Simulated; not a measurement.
Input:

Input:
```yaml
crystal:
  lattice:
    - [1.3561668531, 0.7829832977, 6.0685184785]
    - [-1.3561668531, 0.7829832977, 6.0685184785]
    - [0.0, -1.5659665954, 6.0685184785]
  atoms:
    - { symbol: Co, position: [0.5, 0.5, 0.5], spin: 0.5 }
    - { symbol: Ir, position: [0.0, 0.0, 0.0], spin: 0.0 }
    - { symbol: N, position: [0.8936250627, 0.8936250627, 0.8936250627], spin: 0.11 }
    - { symbol: N, position: [0.1063749373, 0.1063749373, 0.1063749373], spin: 0.11 }
kpoints:
  mp_grid: { grid: [17, 17, 17] }
hamiltonian:
  xc: r2scan
  pseudopotentials: { paw: { folder: ./paw }, kind: paw }
magnetization: { spin_polarized: true }
scf:
  occupations: { method: gaussian, width: 0.05 }
checkpoint: { read: metal.run }
output: { bader: true, populations: true }
```

Output (shortened):

```
basis.fft_grid_basis auto: the FFT boxes are laid along the combinations [[1, 0, -1], [0, 1, -1], [0, 0, 1]] of the cell's own vectors, 2.712, 2.712 and 6.267 …
Pseudopotential: Co, paw, valence charge 17
Pseudopotential: Ir, paw, valence charge 17
Pseudopotential: N, paw, valence charge 5
Functional definition: r2SCAN
Crystal: 4 atoms, lattice volume = 38.663 Å³
Basis set: ecut = 500 eV, 977 PW (Γ), FFT grids on a1−a3, a2−a3, a3, exchange–correlation on 80×80×192 points (64 copies of the dense FFT grid, shifted against one another)
Bands: 31, of which v1, the nominal top of the filled ones, is band 22 counted from 1 (21 counted from 0)
Symmetry: 12 space group operations
Space group: R-3m (ITA 166), of the structure as read, at distance tolerance 3.4e-5 Å
k-points: 489 of 4913
Stability of the state it starts from, as read at its close in the collinear treatment (another_mixer)
Starting moments: Σ|m| = 0.72 μB on 3 of 4 sites; this step starts from the density that it was given
iter 1 solved again at ethr=6.33e-8 eV; its pass at ethr=3.10e-3 eV (dr2=2.79e-5 eV) is discarded
SCF iter   1: F=—  HF=-17849.963221 eV  |F-HF|=—  |Δ(HF+E_count)|=         —  Δρ=1.47e-6 (↑3.94e-7 ↓1.47e-6)  dr2=1.07e-9  dr2_τ=1.80e-11  dr2_m=1.30e-10  M=0.698 μB ∫|m|=0.748 μB  β_m=1.20  ethr=6.33e-8  ⟨swp⟩=3.9  Hψ=210421  notcnv=0
preconditioner: auto → Kerker (q_TF=auto, 2.788 Å⁻¹)
spin=Collinear: Kerker preconditioning applied to the charge; magnetization (m = ρ↑ − ρ↓) channel mixes plain (no charge-response kernel on spin).
SCF iter   2: F=-17849.963221 eV  HF=-17849.963221 eV  |F-HF|=4.47e-9  |Δ(HF+E_count)|=   2.64e-9  Δρ=2.94e-6 (↑7.74e-7 ↓2.94e-6)  dr2=4.87e-9  dr2_τ=4.95e-11  dr2_m=4.68e-10  M=0.698 μB ∫|m|=0.748 μB  ethr=2.43e-12  ⟨swp⟩=6.0  Hψ=118603  notcnv=0
SCF 1 converged in 2 iterations: F = -17849.963221 eV  dr2 = 4.87e-9
Stability not checked (another_mixer)
SCF converged after 2 iterations
Magnetization: 0.6984 μB (22.3492 up, 21.6508 down)
Absolute magnetization: 0.7487 μB (∫|ρ↑−ρ↓|, with the PAW one-centre terms)
Spin contamination: 0.0219 ħ² per cell (⟨S²⟩ above its minimum at these occupations)
Per-site moments (μB) at R_I (Å): [(0.5033704056842578, 0.7888435263155062), (-0.007172664443499273, 0.798853612409732), (0.08004926040954416, 0.7888435263155062), (0.08004926040954423, 0.7888435263155062)]
Free energy (F): -17849.963221 eV
Harris-Foulkes:  -17849.963221 eV  (|F-HF|=4.47e-9)
Internal energy: -17849.960216 eV  (E = F + TS)
E sigma→0 (E₀):  -17849.961718 eV
Entropy (-TS):   -0.003005 eV (-0.751 meV/atom)
Fermi energy:    17.399600 eV
--- Per-component energies (eV) ---
  E_band       = -443.941616
  E_kinetic    = 1084.600853
  E_local      = -4782.485367  (includes V_loc(G=0)·N_el)
  E_nonlocal   = 696.787671
  E_hartree    = 2002.877872
  E_xc         = -419.885142
  E_vxc        = -573.939123  (∫ρ·V_xc dr)
  E_paw        = -11131.450719  (= ΣΔE_a)
  E_vpaw       = -910.721686  (= ΣTr[D̂ρ^β])
  E_aug_tail   = 0.000209  (compensation charges beyond the density's cutoff)
  E_vtau       = 36.055805  (kinetic-family band-sum trace: ∫τ·v_τ [+ j·A + Jᵃ·Aᵃ] dr)
  E_ewald      = -5299.734217
  E_core_change = -0.671376  (= ΣΔE_core)
  E_smearing   = -0.003005  (= −TS)
  E_closure    =  0.000000  (closes the sum)
  Σ components = -17849.963221   (vs F -17849.963221, Δ=0.00e0)
  [band-id]    e_kinetic+e_local+e_nonlocal+2·e_hartree+e_vxc+e_vpaw+e_augmentation_tail+e_vtau = -443.945894   (vs E_band -443.941616, Δ=-4.28e-3)
--- Band table (eV; the first three rows and the last of 978) ---
  k-point 0 ↑: bands = ["-82.0576", "-77.2186", "-43.9613", "-43.9613", "-43.7766", "-33.5754", "-33.0072", "-33.0072", "-1.0082", "1.5696", "8.1820", "9.7791", "12.4403", "12.4403", "14.4635", "14.4635", "15.0112", "15.1659", "15.1659", "15.2255", "16.6871", …
  k-point 1 ↑: bands = ["-82.0571", "-77.2170", "-43.9651", "-43.9622", "-43.7760", "-33.5726", "-33.0295", "-33.0125", "-0.9429", "1.5924", "8.2658", "9.9027", "12.2716", "12.4683", "14.3669", "14.5701", "14.9739", "15.1140", "15.1697", "15.2832", "16.5242", …
  k-point 2 ↑: bands = ["-82.0560", "-77.2122", "-43.9759", "-43.9648", "-43.7743", "-33.5644", "-33.0933", "-33.0278", "-0.7508", "1.6582", "8.4993", "10.2619", "11.8717", "12.5465", "14.1001", "14.6833", "14.7993", "15.0606", "15.1365", "15.5318", …
  k-point 488 ↓: bands = ["-81.2840", "-77.2224", "-43.1355", "-43.1277", "-43.1248", "-33.5860", "-33.0346", "-33.0176", "-0.3018", "0.8404", "9.7767", "10.6347", "11.9014", "13.0606", "13.2032", "14.3921", "14.5982", "15.1629", "15.3189", "16.0207", …
--- Löwdin populations: 4 sites ---
  site symbol       q [e]    m [muB]
     0     Co     15.9106     0.4994
     1     Ir     16.3983    -0.0136
     2      N      5.7384     0.1076
     3      N      5.7384     0.1076
  spilling = 0.004872 (of n_electrons = 44.000000)
--- Bader charges: 4 sites ---
  site symbol  charge [e]  shift [e]    m [muB]
     0     Co      1.2571     0.0143     0.5295
     1     Ir      0.6084     0.0072    -0.0094
     2      N     -0.9328     0.0108     0.0891
     3      N     -0.9328     0.0108     0.0891
  shift: an alarm, by how much a part of what the PAW files miss would move the charge. Where it is large, compare
  with a run on PAW files of another source; a small one proves nothing
  estimated error of the sums over rays = 2.9e-4 e
```

Cost: about 100 core-seconds (a rough figure) on shared cores.

The start of the workflow was typed in or built on a structure type; neither database checked (COD, Materials Project) lists it. Its standing as an ambient phase is unchecked. Symmetry was held in the r²SCAN relaxation; whether a distortion lowers the energy is not shown. The final state is ferromagnetic, the only order run, not a proven ground state. Its formation energy is positive at this level, so the cell may be metastable or incomplete. Other orbital occupations within this spin state were not tried. No Hubbard U is applied. For itinerant 3d metals, meta-GGAs of the SCAN family and hybrids are commonly reported to give too large moments. Spin–orbit coupling is left out wherever it is not named.

Potentials: the earlier of the program's two PAW sets. The files were generated under PBE; for other functionals the program regenerates the frozen cores, and for LDA and PBEsol the local potential too.

The program is a plane-wave DFT code.
